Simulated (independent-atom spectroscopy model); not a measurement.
# Angle-resolved photoemission from 7.4 nm GaAs on SiC

Model calculation of the angle-resolved photoelectron peak ratio of a uniform film on a substrate, with effective attenuation lengths from TPP-2M inelastic mean free paths (nominal band gaps) corrected for elastic scattering by the single-scattering albedo, Dirac-Hartree-Slater cross sections, magic-angle geometry in the dipole approximation. Angles are from the surface normal. Film GaAs (5.07 g/cm³) on SiC (3.21 g/cm³), photon energy 1486.7 eV, peaks Ga 2p3/2 (film) and C 1s (substrate).

Attenuation lengths: 0.845 nm for the film peak in the film, 2.17 nm for the substrate peak in the film and 2.32 nm in the substrate.

The ratio is R = R∞·[1 − exp(−d/(L_f cos θ))]/exp(−d/(L_s cos θ)), with L_f and L_s the first two lengths and R∞ = 3.427 the ratio of the bulk signals, which holds the third.

| emission angle (°) | film/substrate ratio |
| --- | --- |
| 0 | 104 |
| 10 | 110 |
| 20 | 130 |
| 30 | 177 |
| 40 | 295 |
